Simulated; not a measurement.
TiPbO3 (tetragonal-perovskite type, space group P4mm)

```xyz
5
Lattice="3.8426 0.0000 0.0000 0.0000 3.8426 0.0000 0.0000 0.0000 4.4859" Properties=species:S:1:pos:R:3 pbc="T T T"
Ti     1.9213     1.9213     2.1310
Pb     0.0000     0.0000     0.1057
O      1.9213     1.9213     3.8721
O      1.9213     0.0000     1.6692
O      0.0000     1.9213     1.6692
```

Equation-of-state scan: isotropic scaling of the cell above, V₀ being its volume. The atoms relax within the cell's symmetry.

Method: r2SCAN (plane waves to 500 eV, PAW, scalar-relativistic). k mesh 9×9×8 (Γ-centred), Fermi-Dirac smearing 0.05 eV. The energy includes the smearing's −TS. Some relaxations began with atoms very close together and may have settled on another branch. With the shape held, the modulus is that of even scaling; a crystal free to change shape is softer. Spin-orbit coupling is left out, though Pb is heavy. The PAW data are the program's earlier set. TiPbO3 is run without spin polarisation. TiPbO3 was relaxed with its symmetry unable to fall. ΔE is measured from the relaxed starting cell.

```tsv
V (Å³/atom)	ΔE (meV/atom)
11.923	55.2
12.188	33.6
12.453	18.0
12.717	7.6
12.982	1.8
13.247	0.0
13.512	1.7
13.777	6.3
14.042	13.6
14.307	23.2
14.572	34.8
```

### Question
What is the fitted pressure derivative B₀′?

### Answer
5.9.

### Question
What bulk modulus at fixed cell shape B₀ follows from a third-order Birch-Murnaghan fit?

### Answer
105 GPa. Check by three points about V = 13.247 Å³/atom, step 0.265: d²E/dV² ≈ (1.8 − 2·0.0 + 1.7) meV / 0.265² = 0.0499 eV/Å⁶, and V·d²E/dV² × 160.2 = 106 GPa.

(Under strain, the slope of the energy per volume gives the stress and its curvature an elastic modulus.)
